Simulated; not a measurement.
Al₂O₃ (corundum, R-3c) at seven volumes, HSE06 in a plane-wave PAW code, shape and atoms relaxed at each. One row is withheld.

| V (Å³/atom) | P (GPa) | gap on the k-mesh (eV) |
|---|---|---|
| 7.701 | ? | ? |
| 7.955 | 17.99 | 8.99 |
| 8.209 | 8.32 | 8.57 |
| 8.463 | -0.01 | 8.16 |
| 8.717 | -7.20 | 7.78 |
| 8.971 | -13.40 | 7.41 |
| 9.224 | -18.75 | 7.04 |

### Question
Fit the shown pressures and predict the withheld one.

### Answer
P = (3/2)B₀(x^(7/2) − x^(5/2))[1 + (3/4)(B′ − 4)(x − 1)] with x = (V₀/V)^(2/3). Least squares on the six rows gives V₀ = 8.463 Å³/atom, B₀ = 258 GPa, B′ = 3.92. At V = 7.701, x = 1.0649 and P = 29.29 GPa. The run itself gave 29.22 GPa.

### Question
Do the same for the gap.

### Answer
A parabola in y = ln(V/V₀) gives E_g = 8.17 + (-13.2)y + (2)y² eV; at y = -0.0944 that is 9.43 eV. The run gave 9.43 eV.

Symmetry was held in the HSE06 relaxation.

Potentials: the later of the program's two PAW sets.
